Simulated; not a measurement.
NiAs:
```
CELL_PARAMETERS angstrom
      3.58155     0.00000     0.00000
     -1.79078     3.10172     0.00000
      0.00000     0.00000    10.32591
ATOMIC_POSITIONS crystal
  Ni 0.33333 0.66667 0.12770
  Ni 0.66667 0.33333 0.62770
  Ni 0.66667 0.33333 0.87230
  Ni 0.33333 0.66667 0.37230
  As 0.00000 0.00000 0.00000
  As 0.00000 0.00000 0.50000
  As 0.33333 0.66667 0.75000
  As 0.66667 0.33333 0.25000
```

Relaxed with r²SCAN. Special points in fractions of this cell's reciprocal vectors: Γ (0.000, 0.000, 0.000); M (0.500, 0.000, 0.000); K (0.333, 0.333, 0.000); A (0.000, 0.000, 0.500); L (0.500, 0.000, 0.500); H (0.333, 0.333, 0.500).

**Question.** List the band energies nearest the Fermi level at these points for DFT-r²SCAN with PAW potentials.

**Answer.** In eV from the Fermi level; about four levels below and three above (degenerate sets whole), none deeper than 8.9 eV; points with the same levels are listed once.

| k | below | above |
|---|---|---|
| Γ | -1.74 -1.74 -1.03 -0.72 -0.21 | 0.81 0.81 2.02 2.02 |
| M | -1.66 -1.64 -1.40 -0.38 | 0.12 0.34 0.53 |
| K | -1.24 -0.45 -0.39 -0.39 | 0.34 0.34 0.64 |
| A | -1.86 -1.86 -1.86 -1.86 -0.82 -0.82 | 1.24 1.24 1.28 1.28 1.28 1.28 |
| L | -1.56 -1.56 -1.00 -1.00 | 0.10 0.10 1.73 1.73 |
| H | -0.91 -0.91 -0.86 -0.86 | 1.09 1.09 1.96 1.96 |

Space group P6_3/mmc. The cell is a constructed one: a structure type filled with these elements; the Crystallography Open Database files this formula in space group No. 194, but the cells were not matched. Whether it is the stable phase at ambient conditions was not checked. The cell was relaxed with r²SCAN under the symmetry of its start; whether a distortion lowers the energy is not shown. The workflow began spin-polarised and lost its moments. Spin–orbit coupling is left out wherever it is not named.

Potentials: the later of the program's two PAW sets.
